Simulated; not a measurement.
A: MgTe (zinc blende), a = b = c = 6.5087 Å, α = β = γ = 90.00°
B: Nb3Sn (A15, Cr3Si type), a = b = c = 5.3193 Å, α = β = γ = 90.00°
C: CsPbBr3 (cubic perovskite), a = 6.003 Å, b = 6.003 Å, c = 6.003 Å, α = 90.00°, β = 90.00°, γ = 90.00°
D: ZrO2 (fluorite), a = 5.116 Å, b = 5.116 Å, c = 5.116 Å, α = 90.00°, β = 90.00°, γ = 90.00°
E: ZnSe (zinc blende), a = b = c = 5.733 Å, α = β = γ = 90.00°

Scan: energy against volume (even scaling of the relaxed cell, symmetry kept). One method and one kind of scan serve all of them; meshes and ranges differ. All were relaxed with their symmetry unable to fall. Nb3Sn is run without spin polarisation. Spin-orbit coupling is left out. This is a high-temperature form of CsPbBr3. This is a high-temperature form of ZrO2. This structure of MgTe comes from the Materials Project and wasn't matched to a measured cell, so whether it has been observed is unchecked; the measured ambient cells at hand have space group No. 186. ZrO2 is run without spin polarisation.

### Question
Put the candidates in order of bulk modulus (fitted), highest first, for PBE (plane waves to 420 eV, PAW, scalar-relativistic).

### Answer
D (236 GPa), B (161 GPa), E (56.6 GPa), A (33.9 GPa), C (18.5 GPa)

(A scan under strain: stresses follow from slopes of the energy per volume, elastic moduli from its curvatures.)
